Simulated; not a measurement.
**Question.** Each is relaxed and computed with an electronic-structure code at the PBE level (PAW). Which is the only metal?
A. SiGe, Pmma (Si on 2e, Si on 2f, Ge on 2e, Ge on 2f)
B. GeSe, wurtzite
C. GeS, P4/nmm (Ge on 2c, S on 2a)
D. CoGe2, Fddd (Ge on 16f, Co on 8a)

**Answer.** D, CoGe2, Fddd (Ge on 16f, Co on 8a). CoGe2: metal; GeS: gap 0.53 eV (indirect); SiGe: gap 0.37 eV (indirect); GeSe: gap 0.91 eV (indirect). Constructed cells (a structure type filled with these elements, in neither database checked): CoGe2, Fddd (Ge on 16f, Co on 8a); GeS, P4/nmm (Ge on 2c, S on 2a); GeSe, wurtzite. Typed or built starts, not in the databases checked: SiGe, Pmma (Si on 2e, Si on 2f, Ge on 2e, Ge on 2f). Not the usual ambient phase: GeSe, wurtzite. Began spin-polarised and lost the moments: CoGe2, Fddd (Ge on 16f, Co on 8a). Weakly bound layers, chains or molecules computed without a dispersion correction, so cells and soft constants are ill determined: GeS, P4/nmm (Ge on 2c, S on 2a). All cells were relaxed under the symmetry of their starts (and spin orders); stability against distortions was not tested throughout. Scalar-relativistic: spin–orbit coupling is off unless named, which matters more the heavier the elements.

Potentials: the later of the program's two PAW sets.
